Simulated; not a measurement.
BaTbO₃:
```yaml
crystal:
  lattice:
    - [0.00000, 4.29095, 4.29095]
    - [4.29095, 0.00000, 4.29095]
    - [4.29095, 4.29095, 0.00000]
  atoms:
    - { symbol: Ba, position: [0.25000, 0.25000, 0.25000] }
    - { symbol: O, position: [0.75000, 0.25000, 0.25000] }
    - { symbol: O, position: [0.75000, 0.25000, 0.75000] }
    - { symbol: O, position: [0.75000, 0.75000, 0.25000] }
    - { symbol: Tb, position: [0.00000, 0.00000, 0.00000], spin: 5.9 }
    - { symbol: Ba, position: [0.75000, 0.75000, 0.75000] }
    - { symbol: O, position: [0.25000, 0.75000, 0.75000] }
    - { symbol: O, position: [0.25000, 0.75000, 0.25000] }
    - { symbol: O, position: [0.25000, 0.25000, 0.75000] }
    - { symbol: Tb, position: [0.50000, 0.50000, 0.50000], spin: -5.9 }
```

Relaxed with PBEsol. Special points in fractions of this cell's reciprocal vectors: Γ (0.000, 0.000, 0.000); X (0.500, 0.000, 0.500); U (0.625, 0.250, 0.625); K (0.375, 0.375, 0.750); L (0.500, 0.500, 0.500); W (0.500, 0.250, 0.750).

Problem. List the band energies nearest the valence-band maximum at these points for DFT-PBEsol with PAW potentials.

Solution. In eV from the valence-band maximum; about four levels below and three above (degenerate sets whole), none deeper than 8.9 eV; points with the same levels are listed once.

```
k                               below                above
---  --------------------------------  -------------------
Γ ↑  -0.21 -0.21 -0.21 0.00 0.00 0.00  1.11 1.40 1.40 1.40
X ↑           -0.14 -0.14 -0.12 -0.04  1.11 1.37 1.38 1.38
U ↑           -0.51 -0.44 -0.14 -0.10       1.11 1.35 1.37
L ↑           -0.66 -0.47 -0.47 -0.37       1.11 1.30 1.30
W ↑           -0.48 -0.48 -0.07 -0.07       1.11 1.37 1.37
```

Space group Pm-3m (cubic perovskite). The workflow started from an entry of the Crystallography Open Database (COD), which files this formula under 3 space groups. Whether it is the stable phase at ambient conditions was not checked. The PBEsol relaxation kept the symmetry of its start, as lowered by the spin order; whether a distortion lowers the energy is not shown. Spin order of the final state: antiferromagnetic, chosen from 4 collinear starts compared on coarse meshes (ties went to the first, and starts can fall back to one state), not a proven ground state. Caveat: open 4f shells can settle in a state that is not the lowest. No Hubbard U is applied. Point labels and valley counts follow the cell and symmetry of the run, lower than the named group. Spin–orbit coupling is left out wherever it is not named.

Potentials: the later of the program's two PAW sets.
